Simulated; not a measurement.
Given:

BeS:
Space group P6₃mc (No. 186); a = b = 3.4115 Å, c = 5.6245 Å, α = β = 90.00°, γ = 120.00°

```csv
atom,site,symmetry,x,y,z
Be,2b,3m.,0.6667,0.3333,0.4995
S,2b,3m.,0.6667,0.3333,0.1255
```

This is the PBEsol-relaxed structure.

Problem. All from PBEsol in a plane-wave PAW code, unless another level is named. Give the smallest direct gap on the standard path.

Solution. 5.01 eV.

Problem. And the weight of the conduction-edge state by species (Voronoi cells)?

Solution. Be 54 %, S 46 %.

Problem. What about the weight of the valence-edge state by species (Voronoi cells)?

Solution. S 82 %, Be 18 %.

Space group P6_3mc (wurtzite). The start of the workflow was typed in or built on a structure type; neither database checked (COD, Materials Project) lists it. COD files the formula under space group No. 216, so this cell is another polymorph or a model. Its standing as an ambient phase is unchecked. The PBEsol relaxation kept the symmetry of its start; phonons on a q-mesh show no instability.

Potentials: the earlier of the program's two PAW sets. The files were generated under PBE; for other functionals the program regenerates the frozen cores, and for LDA and PBEsol the local potential too.
